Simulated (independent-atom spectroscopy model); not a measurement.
# Ion backscattering of SmB₄

Material: SmB₄, density 6.108 g/cm³ (from a DFT-relaxed cell). Simulated ion backscattering from a thin film (Rutherford cross sections with L'Ecuyer screening, mean atomic weights, no energy loss or resonances); ideal resolution, and atoms about as light as the ion give no peak.

Conditions: 2 MeV ⁴He ions, scattering angle 170°.

| energy (keV) | assignment | relative intensity | kinematic factor | cross section (b/sr) |
| --- | --- | --- | --- | --- |
| 427 | B | 2.0 | 0.2136 | 0.0246 |
| 1799 | Sm | 100.0 | 0.8997 | 4.99 |
